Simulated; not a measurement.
A: ZrRh (space group Pnma), a = 6.055 Å, b = 4.439 Å, c = 5.252 Å, α = 90.00°, β = 90.00°, γ = 90.00°
B: YTe (space group P-6m2), a = 4.045 Å, b = 4.045 Å, c = 3.999 Å, α = 90.00°, β = 90.00°, γ = 120.00°
C: ZrHg (space group P4/mmm), a = b = 3.1097 Å, c = 4.2350 Å, α = β = γ = 90.00°
D: Na2MgPb (space group P6_3/mmc), a = b = 5.094 Å, c = 10.088 Å, α = β = 90.00°, γ = 120.00°

Scan: energy against volume (even scaling of the relaxed cell, symmetry kept). All come from one method, each on a k mesh of its own. All were relaxed with their symmetry unable to fall. Spin-orbit coupling is left out. This structure of YTe comes from the Materials Project and wasn't matched to a measured cell, so whether it has been observed is unchecked; the measured ambient cells at hand have space group No. 225. YTe is run without spin polarisation. ZrHg is run without spin polarisation. ZrRh is run without spin polarisation.

Q: Rank these by bulk modulus at fixed cell shape (fitted) (lowest first), as PBEsol (plane waves to 420 eV, PAW, scalar-relativistic) gives it.

A: D (22.7 GPa), B (67.3 GPa), C (117 GPa), A (174 GPa)

(Under strain, the slope of the energy per volume gives the stress and its curvature an elastic modulus.)
